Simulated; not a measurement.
Starting cell, hypothetical WGe (rock salt):

```
CELL_PARAMETERS angstrom
      0.00000     5.12164     5.12164
      2.56082     2.56082     5.12164
      2.56082     2.56082     0.00000
ATOMIC_POSITIONS crystal
  Ge 0.00000 0.00000 0.00000
  Ge 0.50000 0.00000 0.00000
  W  0.00000 0.50000 0.50000
  W  0.50000 0.50000 0.50000
```

The atoms are displaced by Q × the pattern below (from a DFPT mode at X = (0.5, 0.5, 0.0), largest move 1; Q in Å), at fixed cell. It is one choice among 2 degenerate patterns. (q is in reciprocal vectors of the primitive cell; the cell shown is doubled to hold the pattern.)

```csv
atom,x,y,z
Ge1,0.000,-0.917,0.000
Ge2,0.000,0.917,0.000
W3,0.000,1.000,0.000
W4,0.000,-1.000,0.000
```

All values below come from r2SCAN (plane waves to 500 eV, PAW, scalar-relativistic). k mesh 16×16×16 (Γ-centred), Fermi-Dirac smearing 0.05 eV. E stands for the smeared free energy. With partly filled bands, energies and forces of such displacements shift with the k mesh and the smearing. Spin-orbit coupling is left out, though W is heavy. WGe is run without spin polarisation. WGe was placed on the rocksalt prototype; in this space group it isn't among the measured cells at hand, so it is a hypothetical phase, unless it forms under other conditions. WGe was relaxed with its symmetry unable to fall. The zero of ΔE is the undisplaced structure. The last digit holds for this mesh only.

```json
[
 {"Q (Å)": "-0.660", "ΔE (meV/cell)": "withheld"},
 {"Q (Å)": "-0.550", "ΔE (meV/cell)": "-82.4"},
 {"Q (Å)": "-0.440", "ΔE (meV/cell)": "-147.8"},
 {"Q (Å)": "-0.330", "ΔE (meV/cell)": "-128.5"},
 {"Q (Å)": "-0.220", "ΔE (meV/cell)": "-70.4"},
 {"Q (Å)": "-0.110", "ΔE (meV/cell)": "-21.3"},
 {"Q (Å)": "0.000", "ΔE (meV/cell)": "0.0"},
 {"Q (Å)": "0.110", "ΔE (meV/cell)": "-21.3"},
 {"Q (Å)": "0.220", "ΔE (meV/cell)": "-70.4"},
 {"Q (Å)": "0.330", "ΔE (meV/cell)": "-128.5"},
 {"Q (Å)": "0.440", "ΔE (meV/cell)": "-147.8"},
 {"Q (Å)": "0.550", "ΔE (meV/cell)": "-82.4"},
 {"Q (Å)": "0.660", "ΔE (meV/cell)": "withheld"}
]
```

Question: Fit an even polynomial form (powers 2, 4, 6) to the given rows and predict ΔE at Q = 0.660.

Answer: Least squares on the 11 given rows: ΔE = (-1731)·Q² + (5287)·Q⁴ + (-1540)·Q⁶, in meV/cell with Q in Å; root-mean-square residual 0.77 meV/cell. At 0.660 the fit gives 121.9 meV/cell; the calculation gives -51.0 meV/cell, so the extrapolation is off by 172.9 (+339.0 %). The quadratic term alone would give -754.0 meV/cell: it is negative, as the undisplaced cell is unstable along this move.

(A displaced cell: forces are minus the slopes of the energy, force constants its curvatures, and phonons follow from these.)
